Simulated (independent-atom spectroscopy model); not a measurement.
## X-ray reflectivity of VO₂ / MgO

Calculated: specular X-ray reflectivity by Parratt recursion with Névot-Croce roughness and Henke factors; no beam divergence or background; θ is the grazing angle of incidence, not 2θ. Photon energy 8047.8 eV; layers from the top.

```
layer  density (g/cm³)  thickness (nm)  roughness of its top (nm)
  VO₂             4.07            4.18                        0.9
  MgO             3.58       substrate                       0.26
```

(θ (°), log₁₀ R): (0.100, -0.02), (0.150, -0.03), (0.200, -0.04), (0.250, -0.07), (0.300, -0.79), (0.350, -1.30), (0.400, -1.64), (0.450, -1.90), (0.500, -2.13), (0.550, -2.34), (0.600, -2.54), (0.650, -2.73), (0.700, -2.91), (0.750, -3.10), (0.800, -3.28), (0.850, -3.47), (0.900, -3.67), (0.950, -3.88), (1.000, -4.08), (1.050, -4.30), (1.100, -4.51), (1.150, -4.72), (1.200, -4.91), (1.250, -5.07), (1.300, -5.19), (1.350, -5.28), (1.400, -5.35), (1.450, -5.41), (1.500, -5.48), (1.550, -5.56), (1.600, -5.65), (1.650, -5.75), (1.700, -5.87), (1.750, -6.00), (1.800, -6.15), (1.850, -6.32), (1.900, -6.51), (1.950, -6.72), (2.000, -6.94), (2.050, -7.17)

The reflectivity stays below one half from 0.3° on. Away from its ends the grid shows no minima deeper than 0.02 in log₁₀ R, and log₁₀ R is -7.2 at 2.05°.
